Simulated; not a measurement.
**Property card for ZrO₂**

ZrO₂:
```
CELL_PARAMETERS angstrom
      3.62095     0.00000     0.00000
      0.00000     3.62095     0.00000
      0.00000     0.00000     5.28313
ATOMIC_POSITIONS crystal
  Zr 0.00000 0.00000 0.00000
  Zr 0.50000 0.50000 0.50000
  O  0.00000 0.50000 0.19280
  O  0.00000 0.50000 0.69280
  O  0.50000 0.00000 0.30720
  O  0.50000 0.00000 0.80720
```

Space group P4_2/nmc (No. 137); conventional cell a = 3.621 Å, b = 3.621 Å, c = 5.283 Å, α = 90.00°, β = 90.00°, γ = 90.00°.

Method: the unnamed program at the PBE level (PAW). Geometry: relaxed at this level of theory. Other levels are named where they apply.

Cell and energy:

- Volume per atom: 11.54 Å³
- Density: 5.91 g/cm³
- Formation energy from the elements (no fitted shifts): -3.37 eV/atom

Electronic structure:

- Band gap: 4.04 eV (indirect)
- Valence-band maximum: on the M–Γ line, 54 % of the way from M
- Conduction-band minimum: at Γ
- Smallest direct gap on the standard path: 4.13 eV
- Electron effective mass: 0.61, 0.61, 2.3 mₑ (principal values)
- Hole effective mass: 0.72, 2.1, 8.4 mₑ (principal values)

Mechanics:

- Bulk modulus (Birch–Murnaghan fit): 153 GPa
- Pressure derivative B′: 6.4

This is a known high-temperature phase of the composition, computed here at zero pressure and temperature. Symmetry was held in the PBE relaxation; whether a distortion lowers the energy is not shown. No spin polarisation was allowed. The references are the lowest solids computed at this level, not always the standard phases (solids in place of the gases). Spin–orbit coupling is left out wherever it is not named.

Potentials: the later of the program's two PAW sets.
